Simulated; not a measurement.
A starting guess for MoPd:

```
CELL_PARAMETERS angstrom
      2.74879     0.00000     0.00000
      0.00000     2.74879     0.00000
      0.00000     0.00000     3.80963
ATOMIC_POSITIONS crystal
  Pd 0.00000 0.00000 0.00000
  Mo 0.50000 0.50000 0.50000
```

### Question
What pressure does r²SCAN in a plane-wave PAW code find here?

### Answer
12.0 GPa.

### Question
Cell and atoms are relaxed under the start's symmetry. What changes?

### Answer
The volume grows by 4.2 % and the energy changes by -75 meV/atom; space group P4/mmm. Structure at the end of this first relaxation, on a coarse k-mesh:
```
CELL_PARAMETERS angstrom
      2.69995     0.00000     0.00000
      0.00000     2.69995     0.00000
      0.00000     0.00000     4.11593
ATOMIC_POSITIONS crystal
  Pd 0.00000 0.00000 0.00000
  Mo 0.50000 0.50000 0.50000
```

The start of the workflow was typed in or built on a structure type; neither database checked (COD, Materials Project) lists it. Its standing as an ambient phase is unchecked. The cell was relaxed with r²SCAN under the symmetry of its start; whether a distortion lowers the energy is not shown. No spin polarisation was allowed.

Potentials: the later of the program's two PAW sets.
